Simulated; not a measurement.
FeCo in space group Fd-3m (No. 227; Fe on 8b, Co on 8a), DFT-PBEsol with PAW potentials, all energies at zero smearing, with the estimated change up to a 700 eV cutoff added, with one set of potentials and settings (totals compare only within such a set). Cell of 4 atoms (2 Fe, 2 Co): -19083.603 eV.

```csv
element,reference phase,E (eV/atom)
Fe,"Im-3m, 1 atoms in the cell, spin-polarised",-4448.8575
Co,"P6_3/mmc, 2 atoms in the cell, spin-polarised",-5093.0002
```

Formation energy per atom, worked out: (-19083.603 − 2×(-4448.8575) − 2×(-5093.0002))/4 = 0.028 eV/atom (3 kJ per mol of atoms), at 0 K, without zero-point energy or fitted corrections.

A made-up cell: these elements were put on the sites of a structure type; neither database checked (COD, Materials Project) lists it. It is not the phase usual at ambient conditions (space group No. 221). The PBEsol relaxation kept the symmetry of its start; whether a distortion lowers the energy is not shown. Spin order of the final state: ferromagnetic, chosen from 5 collinear starts compared on coarse meshes (ties went to the first, and starts can fall back to one state), not a proven ground state. The references are the lowest solids computed at this level, not always the standard phases.

Potentials: the earlier of the program's two PAW sets. The files were generated under PBE; for other functionals the program regenerates the frozen cores, and for LDA and PBEsol the local potential too.
